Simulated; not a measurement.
Relaxed-ion elastic tensor of BaZrS₃ in space group Pnma (No. 62; Ba on 4c, Zr on 4b, S on 4c, S on 8d) in GPa (Voigt order), r²SCAN (plane waves, PAW); density 4.29 g/cm³, 25.15 Å³ per atom.

```
 116  43.5  62.6   0.0   0.0   0.0
43.5   140  54.7   0.0   0.0   0.0
62.6  54.7   109   0.0   0.0   0.0
 0.0   0.0   0.0  35.9   0.0   0.0
 0.0   0.0   0.0   0.0  44.4   0.0
 0.0   0.0   0.0   0.0   0.0  38.5
```

### Question
Is the crystal mechanically stable?

### Answer
Yes: the smallest eigenvalue of C is 35.9 GPa.

### Question
Work out the Voigt, Reuss and Hill averages.

### Answer
K_V = 76.2, K_R = 76.0, K_H = 76.1; G_V = 37.3, G_R = 35.5, G_H = 36.4 GPa.

### Question
Give Young's modulus, Poisson's ratio, Pugh's ratio and the universal anisotropy index.

### Answer
E = 9KG/(3K + G) = 94.2 GPa; ν = 0.29; K/G = 2.09 (ductile by the Pugh limit of 1.75); A_U = 5G_V/G_R + K_V/K_R − 6 = 0.27.

### Question
Estimate the sound speeds and the Debye temperature.

### Answer
v_l = √((K + 4G/3)/ρ) = 5390 m/s, v_t = √(G/ρ) = 2910 m/s, mean 3250 m/s; Θ = (h/k)(3n/4πV)^(1/3) v_m = 330 K.

### Question
Solve the Christoffel equation for the three sound speeds along x, y, z.

### Answer
Eigenvalues of C_ijkl n_j n_l equal ρv². In km/s, slowest first: x 3.00, 3.22, 5.20; y 2.89, 3.00, 5.71; z 2.89, 3.22, 5.03.

### Question
How much does each axis shrink under pressure?

### Answer
Linear compressibilities β_i = Σ_j S_ij (j = 1 to 3): x 4.7, y 3.9, z 4.5 per TPa.

Symmetry was held in the r²SCAN relaxation. The run is not spin-polarised. Spin–orbit coupling is left out wherever it is not named.

Potentials: the later of the program's two PAW sets.
